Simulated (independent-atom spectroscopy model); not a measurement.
Calculated for a thin film: kinematic factor at the mean atomic weight, Rutherford cross section in the laboratory frame with L'Ecuyer screening, area = atoms × cross section. Energy loss, isotope splitting and nuclear resonances are left out, resolution is ideal, and atoms about as light as the ion give no peak. Conditions: 1.5 MeV ⁴He ions, scattering angle 170°.

Q: Which composition gives this spectrum?

```csv
energy (keV),relative intensity
1292,100.0
1357,66.2
```

In this model the signal per atom, relative to the largest, is 0.503 for the peak at 1292, 1.00 for the peak at 1357.

A. Tb₂Pd
B. TbPd₃
C. Tb₂Pd₃
D. Tb₃Pd₄

A: B. Assignments: 1292 Pd, 1357 Tb. Intensity over signal per atom gives Pd 100.0/0.503 ≈ 200, Tb 66.2/1.00 ≈ 66, in the ratio 3 : 1.
